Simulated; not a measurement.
**Structure search for MgNiTe₂**

Computed with DFT PBE, scalar-relativistic, plane waves, PAW. All cells share a 420 eV cutoff and Γ-centred k meshes spaced at most about 0.3 Å⁻¹ (about 0.25 or finer for metals, 2π included). Spin is collinear in cells that carry moments; the others ran without spin or lost their moments.

Energies over the elements count from the elements' standard structures at the same level, with no fitted energy shifts.

Temperature and zero-point effects are left out. Only the structures computed here compete, so a lower one can exist. The k mesh leaves some 4 meV/atom of noise in the energy of each metallic cell. Spin–orbit coupling, which can matter for Te, is left out. The reference form of Te is held partly by dispersion forces, which this level lacks. The magnetic state reached may not be the lowest.

Invented guesses were relaxed alike, and ends that match in structure, energy and magnetic state were merged. ΔE counts from the first row. Coordination counts Te atoms around Mg and Ni (those within 1.25 times the shortest such distance or 1.15 times the sum of covalent radii). The ends were matched against large subsets of the Crystallography Open Database and the Materials Project, so a missing match doesn't prove that a structure is unreported.

```tsv
#	reached from	type and space group	atoms	Å³/atom	coordination	ΔE (meV/atom)	gap on mesh (eV)	moments	in databases
1	Mg and Ni ordered on zinc blende sites	P-4m2 (No. 115)	4	28.6	Mg 4, Ni 4	0	0.00	none	no match
2	Mg and Ni ordered on nickel arsenide sites	P-3m1 (No. 164)	4	22.6	Mg 6, Ni 6	1	0.00	none	no match
3	Mg and Ni ordered on wurtzite sites	P3m1 (No. 156)	4	28.8	Mg 4, Ni 4	19	0.00	parallel, 0.6 μB	no match
```

The first two are tied within the noise. The first: Space group P-4m2 (No. 115), tetragonal, a = 4.406 Å, c = 5.901 Å. Mg is surrounded by 4 Te at 2.81 Å; around Ni lie 4 Te at 2.51 Å; around Te lie 2 Ni at 2.51 Å and 2 Mg at 2.81 Å. Its energy over the elements is −0.33 eV/atom. A negative formation energy is needed for stability but isn't enough: competing phases decide. An observed structure of this formula, if there is one, may be missing.

```xyz
4
Lattice="4.4063 0.0000 0.0000 0.0000 4.4063 0.0000 0.0000 0.0000 5.9014" Properties=species:S:1:pos:R:3 pbc="T T T"
Mg    2.2032    2.2032    2.9507
Ni    0.0000    0.0000    0.0000
Te    2.2032    0.0000    4.6916
Te    0.0000    2.2032    1.2097
```

The second: Space group P-3m1 (No. 164), trigonal, a = 4.108 Å, c = 6.183 Å. Mg is surrounded by 6 Te at 2.95 Å and 2 Ni at 3.09 Å; around Ni lie 6 Te at 2.72 Å and 2 Mg at 3.09 Å; around Te lie 3 Ni at 2.72 Å and 3 Mg at 2.95 Å. Counting Te atoms around Mg and Ni, the first has Mg 4, Ni 4 and the second has Mg 6, Ni 6. Cells relaxed within their symmetry can be saddle points. Some candidate types were left out of the draw beforehand, so a known form may be missing.
